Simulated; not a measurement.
Here is the system:

PbS:
Space group F-43m (No. 216); a = 6.5432 Å, b = 6.5432 Å, c = 6.5432 Å, α = 90.00°, β = 90.00°, γ = 90.00°

```json
[
 {"atom": "S", "site": "4d", "symmetry": "-43m", "x": "0.7500", "y": "0.7500", "z": "0.7500"},
 {"atom": "Pb", "site": "4a", "symmetry": "-43m", "x": "0.0000", "y": "0.0000", "z": "0.0000"}
]
```
(The calculation used a cell of 2 atoms; values per cell refer to that cell.)

This is the PBEsol-relaxed structure.

Q: All from DFT-PBEsol with PAW potentials, unless another level is named. Estimate the electronic dielectric constant ε∞ (DFPT).

A: 7.42.

Q: Predict the largest static χ(2) component.

A: 86 pm/V.

Q: Predict the Born charges (a third of the trace).

A: S -2.34, Pb +2.34 e.

Q: What about the static dielectric constant ε0 (ions relaxed, cell fixed)?

A: 11.8.

The start of the workflow was typed in or built on a structure type; neither database checked (COD, Materials Project) lists it. It is not the phase usual at ambient conditions (space group No. 225). The PBEsol relaxation kept the symmetry of its start. At this level the phase is mechanically unstable. Spin–orbit coupling is left out wherever it is not named.

Potentials: the earlier of the program's two PAW sets. The files were generated under PBE; for other functionals the program regenerates the frozen cores, and for LDA and PBEsol the local potential too.
